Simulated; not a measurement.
BaTiO3 (cubic perovskite), relaxed and computed with several functionals (plane waves, PAW).

```
functional       a (Å)    gap (eV)  ΔH_f (eV/atom)  B₀ by P(V) fit (GPa)  K_Hill (GPa)  G_Hill (GPa)          ε∞     Θ_D (K)
----------  ----------  ----------  --------------  --------------------  ------------  ------------  ----------  ----------
r²SCAN           3.994        2.17           -3.37                   181           181           119        6.04         624
LDA         (withheld)  (withheld)      (withheld)            (withheld)    (withheld)    (withheld)  (withheld)  (withheld)
PBEsol           3.970        1.82           -3.18                   180           180           117        6.73         617
```

Q: Fill in the missing entries.

A: 
- LDA, a (Å): 3.935
- LDA, gap (eV): 1.83
- LDA, ΔH_f (eV/atom): -3.33
- LDA, B₀ by P(V) fit (GPa): 195
- LDA, K_Hill (GPa): 196
- LDA, G_Hill (GPa): 125
- LDA, ε∞: 6.72
- LDA, Θ_D (K): 636

Not the usual ambient phase: BaTiO3, cubic perovskite. Unstable at this level: BaTiO3, cubic perovskite with r²SCAN; BaTiO3, cubic perovskite with LDA. All cells were relaxed under the symmetry of their starts (and spin orders); stability against distortions was not tested throughout. Rows with no word on spin ran without spin polarisation. Spin–orbit coupling is left out wherever it is not named.

Potentials: the later of the program's two PAW sets.

The program is a plane-wave DFT code.

Formation energies count from the lowest solids of the elements computed at the same level, not from gases.
